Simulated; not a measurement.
Input:

Input:
```yaml
crystal:
  lattice:
    - [-3.110802366, 3.110802366, 5.937345534]
    - [3.110802366, -3.110802366, 5.937345534]
    - [3.110802366, 3.110802366, -5.937345534]
  atoms:
    - { symbol: Cd, position: [0.0, 0.0, 0.0] }
    - { symbol: Ga, position: [0.25, 0.75, 0.5] }
    - { symbol: Ga, position: [0.5, 0.5, 0.0] }
    - { symbol: Te, position: [0.1180185193, 0.589358177, 0.9819838082] }
    - { symbol: Te, position: [0.410641823, 0.3926256313, 0.5286603423] }
    - { symbol: Te, position: [0.6073743687, 0.136034711, 0.0180161918] }
    - { symbol: Te, position: [0.863965289, 0.8819814807, 0.4713396577] }
kpoints:
  mp_grid: { grid: [6, 6, 6] }
  band_path:
    path:
      - [[0.0, 0.0, 0.0], [0.0, 0.0, 0.5], [0.25, 0.25, 0.25], [0.0, 0.5, 0.0], [0.0, 0.0, 0.0], [0.5, 0.5, -0.5], [0.3186278197, 0.6813721803, -0.3186278197]]  # Γ-X-P-N-Γ-M-S
      - [[-0.3186278197, 0.3186278197, 0.3186278197], [0.0, 0.0, 0.0]]  # S_0-Γ
      - [[0.0, 0.0, 0.5], [-0.1372556394, 0.1372556394, 0.5]]  # X-R
      - [[0.5, 0.5, -0.1372556394], [0.5, 0.5, -0.5]]  # G-M
      - [VBM, CBM]
    npoints: 12
hamiltonian:
  xc: r2scan
  pseudopotentials: { paw: { folder: ./paw }, kind: paw }
scf:
  n_extra_bands: 14
  convergence: { dr2_threshold: 0.0000000001 }
  occupations: { method: fixed }
checkpoint: { write: static.run }
output:
  forces: true
  stress: true
  eigenvalues: true
  cutoff_correction: 700 eV
  dos:
    e_range: [-15.0, 12.0]
    de: 0.05
    nscf_kmesh: { grid: [10, 10, 10] }
    projected: { site_lists: { cell: [Cd, Ga, Te] } }
```

Output (shortened):

```
Pseudopotential: Cd, paw, valence charge 20
Pseudopotential: Ga, paw, valence charge 13
Pseudopotential: Te, paw, valence charge 16
Functional definition: r2SCAN
Crystal: 7 atoms, lattice volume = 229.825 Å³
Basis set: ecut = 500 eV, 5865 PW (Γ), exchange–correlation on 216×216×216 points (64 copies of the dense FFT grid, shifted against one another)
Bands: 69, of which v1, the nominal top of the filled ones, is band 55 counted from 1 (54 counted from 0)
Symmetry: 4 space group operations
Space group: I-4 (ITA 82), of the structure as read, at distance tolerance 6.1e-5 Å
k-points: 36 of 216 (time reversal used)
iter 1 solved again at ethr=1.30e-3 eV; its pass at ethr=3.10e-3 eV (dr2=1.43e0 eV) is discarded
SCF iter   1: F=—  HF=-43831.659250 eV  |F-HF|=—  |Δ(HF+E_count)|=         —  Δρ=3.19e-2  dr2=1.45e0  dr2_τ=1.62e-2  ethr=1.30e-3  ⟨swp⟩=1.0  Hψ=10756  notcnv=0  defer=301
preconditioner: auto → Resta (q_TF=auto, 2.413 Å⁻¹)
SCF iter   2: F=—  HF=-43831.656482 eV  |F-HF|=—  |Δ(HF+E_count)|=   2.77e-3  Δρ=1.61e-2  dr2=3.25e-1  dr2_τ=9.84e-3  ethr=1.30e-3  ⟨swp⟩=2.1  Hψ=2916  notcnv=0  defer=432
SCF iter   3: F=—  HF=-43831.713892 eV  |F-HF|=—  |Δ(HF+E_count)|=   5.74e-2  Δρ=5.29e-3  dr2=4.54e-2  dr2_τ=9.04e-4  ethr=2.96e-4  ⟨swp⟩=2.9  Hψ=4283  notcnv=0  defer=432
SCF iter   4: F=—  HF=-43831.712205 eV  |F-HF|=—  |Δ(HF+E_count)|=   1.69e-3  Δρ=1.40e-3  dr2=3.31e-3  dr2_τ=6.02e-5  ethr=4.12e-5  ⟨swp⟩=3.0  Hψ=3547  notcnv=0  defer=432
SCF iter   5: F=—  HF=-43831.712191 eV  |F-HF|=—  |Δ(HF+E_count)|=   1.35e-5  Δρ=4.70e-4  dr2=6.19e-4  dr2_τ=9.03e-6  ethr=3.01e-6  ⟨swp⟩=2.0  Hψ=3802  notcnv=0  defer=432
SCF iter   6: F=—  HF=-43831.712439 eV  |F-HF|=—  |Δ(HF+E_count)|=   2.48e-4  Δρ=1.80e-4  dr2=9.93e-5  dr2_τ=2.34e-6  ethr=5.63e-7  ⟨swp⟩=2.0  Hψ=3524  notcnv=0  defer=427
SCF iter   7: F=—  HF=-43831.712470 eV  |F-HF|=—  |Δ(HF+E_count)|=   3.09e-5  Δρ=3.91e-5  dr2=4.55e-6  dr2_τ=5.57e-8  ethr=9.03e-8  ⟨swp⟩=2.0  Hψ=4238  notcnv=0  defer=406
SCF iter   8: F=—  HF=-43831.712433 eV  |F-HF|=—  |Δ(HF+E_count)|=   3.69e-5  Δρ=1.02e-5  dr2=2.97e-7  dr2_τ=4.35e-9  ethr=4.14e-9  ⟨swp⟩=2.0  Hψ=3048  notcnv=0  defer=394
SCF iter  12: F=-43831.712433 eV  HF=-43831.712433 eV  |F-HF|=7.28e-12  |Δ(HF+E_count)|=  8.15e-10  Δρ=1.58e-7  dr2=6.41e-11  dr2_τ=1.08e-12  ethr=1.00e-12  ⟨swp⟩=15.6  Hψ=17692  notcnv=0
SCF 1 converged in 12 iterations: F = -43831.712433 eV  dr2 = 6.41e-11
NSCF: frozen V_eff on 36 k-points
NSCF: frozen V_eff on 36 k-points
NSCF: frozen V_eff on 36 k-points
NSCF: frozen V_eff on 36 k-points
NSCF: frozen V_eff on 5 k-points
NSCF: frozen V_eff on 19 k-points
NSCF: frozen V_eff on 9 k-points
NSCF: frozen V_eff on 5 k-points
NSCF: frozen V_eff on 3 k-points
NSCF: frozen V_eff on 3 k-points
NSCF: frozen V_eff on 125 k-points
NSCF: frozen V_eff on 144 k-points
SCF converged after 12 iterations
Free energy (F): -43831.712433 eV
Harris-Foulkes:  -43831.712433 eV  (|F-HF|=7.28e-12)
Internal energy: -43831.712433 eV  (E = F + TS)
E sigma→0 (E₀):  -43831.712433 eV
Estimated correction to a cutoff of 700 eV: -0.010869 eV
Fermi energy:    6.514453 eV
--- Per-component energies (eV) ---
  E_band       = -1895.988839
  E_kinetic    = 1347.134648
  E_local      = -14674.703193  (includes V_loc(G=0)·N_el)
  E_nonlocal   = 203.866093
  E_hartree    = 7502.975392
  E_xc         = -712.572466
  E_vxc        = -761.076812  (∫ρ·V_xc dr)
  E_paw        = -26921.372306  (= ΣΔE_a)
  E_vpaw       = -3063.998295  (= ΣTr[D̂ρ^β])
  E_aug_tail   = 0.000169  (compensation charges beyond the density's cutoff)
  E_vtau       = 46.837881  (kinetic-family band-sum trace: ∫τ·v_τ [+ j·A + Jᵃ·Aᵃ] dr)
  E_ewald      = -10576.309371
  E_core_change = -0.731401  (= ΣΔE_core)
  E_smearing   =  0.000000  (= −TS)
  E_closure    =  0.000000  (closes the sum)
  Σ components = -43831.712433   (vs F -43831.712433, Δ=0.00e0)
  [band-id]    e_kinetic+e_local+e_nonlocal+2·e_hartree+e_vxc+e_vpaw+e_augmentation_tail+e_vtau = -1895.988725   (vs E_band -1895.988839, Δ=1.14e-4)
--- Forces (eV/Å), atoms counted from 1 ---
  atom   1  Cd     0.00000000     0.00000000     0.00000000
  atom   2  Ga     0.00000000     0.00000000     0.00000000
  atom   3  Ga     0.00000000     0.00000000     0.00000000
  atom   4  Te     0.00006305     0.00045481     0.00050493
  atom   5  Te     0.00045481    -0.00006305    -0.00050493
  atom   6  Te    -0.00006305    -0.00045481     0.00050493
  atom   7  Te    -0.00045481     0.00006305    -0.00050493
  max |Σ_I F_I| component: 1.60e-17 eV/Å
--- Stress (GPa, compression-positive) ---
       -0.001636       0.000000       0.000000
        0.000000      -0.001636       0.000000
        0.000000       0.000000      -0.007385
  P = ⅓ Tr σ = -0.0036 GPa (-0.036 kbar)
--- Band table (eV; the first three rows and the last of 36) ---
  k-point 0: bands = ["-98.4329", "-58.5847", "-58.5687", "-58.5687", "-30.4384", "-30.4376", "-30.4366", "-30.4366", "-30.4352", "-30.4345", "-30.4344", "-30.4344", "-30.3615", "-30.3606", "-30.3606", "-30.3605", "-30.3302", "-30.3296", "-30.3292", …
  k-point 1: bands = ["-98.4329", "-58.5847", "-58.5687", "-58.5687", "-30.4382", "-30.4375", "-30.4367", "-30.4366", "-30.4351", "-30.4346", "-30.4345", "-30.4344", "-30.3614", "-30.3607", "-30.3606", "-30.3605", "-30.3302", "-30.3296", "-30.3292", …
  k-point 2: bands = ["-98.4328", "-58.5847", "-58.5687", "-58.5687", "-30.4378", "-30.4373", "-30.4369", "-30.4368", "-30.4350", "-30.4348", "-30.4347", "-30.4343", "-30.3611", "-30.3608", "-30.3607", "-30.3606", "-30.3301", "-30.3296", "-30.3293", …
  k-point 35: bands = ["-98.4328", "-58.5847", "-58.5687", "-58.5687", "-30.4382", "-30.4382", "-30.4364", "-30.4364", "-30.4351", "-30.4346", "-30.4346", "-30.4341", "-30.3614", "-30.3606", "-30.3606", "-30.3606", "-30.3304", "-30.3295", "-30.3292", …
```

Cost: roughly 13 core-minutes on shared cores.

The workflow started from a Materials Project entry (that database holds measured and hypothetical structures alike); the Crystallography Open Database files this formula in space group No. 82, but the cells were not matched. Its standing as an ambient phase is unchecked. Symmetry was held in the r²SCAN relaxation; its stability against distortions is not shown here. Scalar-relativistic: spin–orbit coupling is off unless named, which matters more the heavier the elements.

Potentials: the earlier of the program's two PAW sets. The files were generated under PBE; for other functionals the program regenerates the frozen cores, and for LDA and PBEsol the local potential too.

The program is a plane-wave DFT code.
